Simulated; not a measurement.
Calculated field gradients at the nuclei for Bi3BTeO9

The cell is a measured structure from the Crystallography Open Database (COD) whose atoms were relaxed with PBE, the cell held.

```
CELL_PARAMETERS angstrom
8.75100 0.00000 0.00000
-4.37550 7.57859 0.00000
0.00000 0.00000 5.89810
ATOMIC_POSITIONS crystal
B 0.00000 0.00000 0.42488
B 0.00000 0.00000 0.92488
Bi 0.29348 0.34915 0.11194
Bi 0.94433 0.29348 0.61194
Bi 0.65085 0.94433 0.11194
Bi 0.70652 0.65085 0.61194
Bi 0.05567 0.70652 0.11194
Bi 0.34915 0.05567 0.61194
Te 0.66667 0.33333 0.08131
Te 0.33333 0.66667 0.58131
O 0.45862 0.24661 0.27171
O 0.21200 0.45862 0.77171
O 0.75339 0.21200 0.27171
O 0.54138 0.75339 0.77171
O 0.78800 0.54138 0.27171
O 0.24661 0.78800 0.77171
O 0.53810 0.41473 0.88842
O 0.12337 0.53810 0.38842
O 0.58527 0.12337 0.88842
O 0.46190 0.58527 0.38842
O 0.87663 0.46190 0.88842
O 0.41473 0.87663 0.38842
O 0.10467 0.18123 0.43186
O 0.92344 0.10467 0.93186
O 0.81877 0.92344 0.43186
O 0.89533 0.81877 0.93186
O 0.07656 0.89533 0.43186
O 0.18123 0.07656 0.93186
```

Sites (sets of like atoms) are named by element and the number of their first atom in this list.

Method: Kohn–Sham DFT, PBE, plane waves and PAW, scalar-relativistic, 420 eV cutoff, Γ-centred 3×3×4 k-points, Fermi–Dirac smearing 0.02 eV.

Conventions: |V_zz| ≥ |V_yy| ≥ |V_xx|, η = (V_xx − V_yy)/V_zz, C_Q = eQV_zz/h. Directions are in the Cartesian axes of the cell vectors above, for the atom listed; none is given where the gradient is under 0.02 or η is above 0.95.

| site | first atom | first shell | V_zz (10²¹ V/m²) | η | direction of V_zz (x, y, z) |
| --- | --- | --- | --- | --- | --- |
| B | 1 | 3 O at 1.38 Å | 2.51 | 0.00 | 0.00 0.00 1.00 |
| Bi | 3 | 6 O at 2.25–2.48 Å | -23.6 | 0.42 | 0.90 -0.44 0.04 |
| Te | 9 | 6 O at 1.94–1.97 Å | 1.39 | 0.00 | 0.00 0.00 1.00 |
| O11 | 11 | 1 Te at 1.94 Å, 2 Bi at 2.25–2.48 Å | 10.28 | 0.85 | 0.82 0.26 -0.52 |
| O17 | 17 | 1 Te at 1.97 Å, 1 Bi at 2.33 Å; also 2 Bi at 2.46–3.17 Å | 9.23 | 0.79 | 0.81 -0.28 0.51 |
| O23 | 23 | 1 B at 1.38 Å; also 3 Bi at 2.33–3.04 Å | -5.48 | 0.30 | 0.88 0.06 0.48 |

An axis of threefold or higher order runs through B and Te, so V_zz lies along it and η is zero.

Spin–orbit coupling is left out, which by the program's warning shifts gradients at and beside heavy atoms such as Bi by some per cent, and by up to a factor of two.

The relaxation (8 steps) took 5.7 min of wall time (5.7 min of CPU time) and 0.99 GiB at its peak, on 1 thread of Arm Neoverse V2 (aarch64; 8 cores open to the job, memory cap 3.0 GiB, no GPU), a shared host with a load of 0.4 a core.
